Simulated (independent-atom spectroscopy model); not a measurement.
**EuB₂C₂: electron backscattering and penetration**

Material: EuB₂C₂, density 5.744 g/cm³ (from a DFT-relaxed cell). Monte Carlo simulation with 6000 electron tracks, free-atom Dirac elastic cross sections and the Joy-Luo stopping power; no straggling, secondaries or channelling.

Input settings:

```yaml
task: "sem"
elements: ["Eu", "B", "C"]
counts: [1, 2, 2]
density: 5.744   # g/cm^3
beam_energy: [2, 10, 50]   # keV
tilt: 0   # deg
```

Beam tilt 0° from the normal.

```
beam (keV)  backscatter coefficient  mean exit energy / beam energy  depth holding 99 % of tracks (nm)  median deposition depth (nm)  radius holding 90 % of exits (nm)
         2                     0.31                            0.70                                 50                            15                                 22
        10                     0.35                            0.72                                540                           160                                290
        50                     0.38                            0.74                               7200                          2100                               3900
```

Run: 2.1 s of CPU time on 1 thread of Intel(R) Xeon(R) Processor @ 2.60GHz (shared host), peak memory 0.87 GiB.
